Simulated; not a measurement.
Clean, relaxed (001) surface of YC2, space group I4/mmm (No. 139) (top face towards +c; atoms held fixed, by place in the list: 1, 2, 3, 4):

```yaml
crystal:
  lattice:
    - [3.67689, 0.00000, 0.00000]
    - [0.00000, 3.67689, 0.00000]
    - [0.00000, 0.00000, 24.49438]
  atoms:
    - { symbol: C, position: [0.00000, 0.00000, 0.34702] }
    - { symbol: Y, position: [0.50000, 0.50000, 0.37356] }
    - { symbol: C, position: [0.00000, 0.00000, 0.40010] }
    - { symbol: C, position: [0.50000, 0.50000, 0.47346] }
    - { symbol: Y, position: [0.00000, 0.00000, 0.49968] }
    - { symbol: C, position: [0.50000, 0.50000, 0.52685] }
    - { symbol: C, position: [0.00000, 0.00000, 0.59935] }
    - { symbol: Y, position: [0.50000, 0.50000, 0.62269] }
    - { symbol: C, position: [0.00000, 0.00000, 0.65227] }
```

Computed with an electronic-structure code, DFT PBE, scalar-relativistic, plane waves, PAW. Cutoff 420 eV; k points 8×8×1 on the computed 9-atom cell (Γ-centred); Gaussian smearing, width 0.10 eV; no spin polarisation. A dipole correction removes the field between periodic images along c.

The adsorption energy is E(slab + adsorbate) − E(slab) − E(free adsorbate, spin-polarised where open-shell). With the adsorbate the cell is lengthened along c to keep the vacuum.

(1) F (atom) is put at the bridge (Y-C) at (0.75, 0.25) site, one adsorbate per 13.5 Å². What structure does it relax to?

Each end is the local minimum or symmetric point that its start leads to. Where slab atoms move by over 1 Å the face has restacked or been rebuilt, which that row's energy includes. The slab is only 7.5 Å thick, so the energies aren't converged with thickness.

For at least one of the starts the bottom face's work function also shifts by over 0.1 eV: the slab is too thin to screen the adsorbate, so the work functions aren't converged with thickness.

The adsorbed runs have no spin polarisation, so weakly bound open-shell ends lie too high.

## Answers

(1) E_ads = -4.56 eV. Contacts: F–Y 1.96 Å.

```xyz
10
Lattice="3.6769 0.0000 0.0000 0.0000 3.6769 0.0000 0.0000 0.0000 26.4944" Properties=species:S:1:pos:R:3 pbc="T T T"
C     0.0000    0.0000    8.5000
Y     1.8384    1.8384    9.1502
C     0.0000    0.0000    9.8003
C     1.8384    1.8384   11.5970
Y    -0.0051    0.0051   12.1761
C     1.8764    1.8004   12.8954
C     0.1100   -0.1100   14.6352
Y     2.2288    1.4481   15.8661
C     0.5528   -0.5528   15.7290
F     2.7943    0.8826   17.6546
```

Wall times, where recorded: PBE cell relaxation (3 atoms), 28 s on one thread of Intel Xeon 6975P-C (Granite Rapids); PBE relaxation (4 runs, 9 to 10 atoms), 56 s to 4.1 min each on one thread (processor not recorded); PBE single point, 8 min on one thread (processor not recorded). The times give a sense of scale, and aren't a controlled comparison. Some hosts were shared with other jobs. The program was a development build.
